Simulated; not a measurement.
Ti3SiC2:
```
Ti3SiC2
1.0
    3.07202     0.00000     0.00000
   -1.53601     2.66045     0.00000
    0.00000     0.00000    17.72589
Ti Si C
6 2 4
Direct
  0.66667   0.33333   0.36513
  0.33333   0.66667   0.63487
  0.33333   0.66667   0.86513
  0.66667   0.33333   0.13487
  0.00000   0.00000   0.50000
  0.00000   0.00000   0.00000
  0.00000   0.00000   0.75000
  0.00000   0.00000   0.25000
  0.33333   0.66667   0.42769
  0.66667   0.33333   0.57231
  0.66667   0.33333   0.92769
  0.33333   0.66667   0.07231
```

This is the PBE-relaxed structure.

Question: All from PBE in a plane-wave PAW code, unless another level is named. Give the electronic character.

Answer: metallic (no gap).

Question: Predict the formation energy from the elements (no fitted shifts).

Answer: -0.84 eV/atom.

Question: Give the density of states at the Fermi level.

Answer: 0.36 states/eV per atom (mean over ±0.08 eV).

Space group P6_3/mmc. Symmetry was held in the PBE relaxation. No spin polarisation was allowed. The references are the lowest solids computed at this level, not always the standard phases.

Potentials: the earlier of the program's two PAW sets.
